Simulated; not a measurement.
Hf₃Te₂:
```
Hf3Te2
1.0
   -1.81697     1.81697     8.77526
    1.81697    -1.81697     8.77526
    1.81697     1.81697    -8.77526
Hf Te
3 2
Direct
  0.90428   0.90428   0.00000
  0.09572   0.09572   0.00000
  0.50000   0.50000   0.00000
  0.33043   0.33043   0.00000
  0.66957   0.66957   0.00000
```

Relaxed with LDA. Special points in fractions of this cell's reciprocal vectors: Γ (0.000, 0.000, 0.000); X (0.000, 0.000, 0.500); P (0.250, 0.250, 0.250); N (0.000, 0.500, 0.000); M (0.500, 0.500, -0.500); S (0.261, 0.739, -0.261); S0 (-0.261, 0.261, 0.261); R (-0.021, 0.021, 0.500); G (0.500, 0.500, -0.021).

List the band energies nearest the Fermi level at these points for DFT-LDA with PAW potentials.

In eV from the Fermi level; about four levels below and three above (degenerate sets whole), none deeper than 8.9 eV; points with the same levels are listed once.

| k | below | above |
|---|---|---|
| Γ | -1.79 -1.79 -1.20 -1.20 -1.07 | 1.17 1.29 1.29 |
| X | -0.63 -0.60 -0.06 -0.06 | 1.17 1.79 3.37 |
| P | -0.62 -0.62 -0.06 -0.06 | 0.91 2.13 3.46 |
| N | -0.81 -0.44 -0.08 -0.01 | 1.61 2.28 2.32 |
| M | -1.82 -1.82 -1.14 -1.14 -1.02 | 1.17 1.29 1.29 |
| S | -0.65 -0.49 -0.16 -0.06 | 1.59 2.32 2.38 |
| R | -0.65 -0.60 -0.09 -0.07 | 1.19 1.79 3.35 |

Space group I4/mmm. The first step of the workflow began from a Materials Project structure, measured or hypothetical; the Crystallography Open Database copy checked does not list it. Its standing as an ambient phase is unchecked. The cell was relaxed with LDA under the symmetry of its start; its stability against distortions is not shown here. The run is not spin-polarised. A crystal of weakly bound layers computed without a dispersion correction: the cell and the soft elastic constants depend strongly on that. Spin–orbit coupling is left out wherever it is not named.

Potentials: the later of the program's two PAW sets.
